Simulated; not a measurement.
Here is the system:

NbAg:
```cif
data_Ag4Nb4
_chemical_formula_sum 'Ag4 Nb4'
_space_group_name_H-M_alt 'Fm-3m'
_space_group_IT_number 225
_space_group_name_Hall '-F 4 2 3'
_cell_length_a 5.38123
_cell_length_b 5.38123
_cell_length_c 5.38123
_cell_angle_alpha 90.000
_cell_angle_beta 90.000
_cell_angle_gamma 90.000
loop_
_atom_site_label
_atom_site_type_symbol
_atom_site_symmetry_multiplicity
_atom_site_Wyckoff_symbol
_atom_site_fract_x
_atom_site_fract_y
_atom_site_fract_z
_atom_site_occupancy
Ag1 Ag 4 a 0.00000 0.00000 0.00000 1
Nb1 Nb 4 b 0.50000 0.50000 0.50000 1
```
(The calculation used a cell of 2 atoms; values per cell refer to that cell.)

This is the PBEsol-relaxed structure.

**Question.** All from the unnamed program at the PBEsol level (PAW), unless another level is named. Estimate the formation energy from the elements (no fitted shifts).

**Answer.** 1.19 eV/atom.

**Question.** And the density of states at the Fermi level?

**Answer.** 1.5 states/eV per atom (mean over ±0.08 eV).

**Question.** Give the gap with spin–orbit coupling.

**Answer.** none (metallic).

The start of the workflow was typed in or built on a structure type; neither database checked (COD, Materials Project) lists it. Whether it is the stable phase at ambient conditions was not checked. Symmetry was held in the PBEsol relaxation. At this level the phase is mechanically unstable. The run is not spin-polarised. Its formation energy is positive at this level, so the cell may be metastable or incomplete. The references are the lowest solids computed at this level, not always the standard phases. Spin–orbit coupling is left out wherever it is not named.

Potentials: the earlier of the program's two PAW sets. The files were generated under PBE; for other functionals the program regenerates the frozen cores, and for LDA and PBEsol the local potential too.
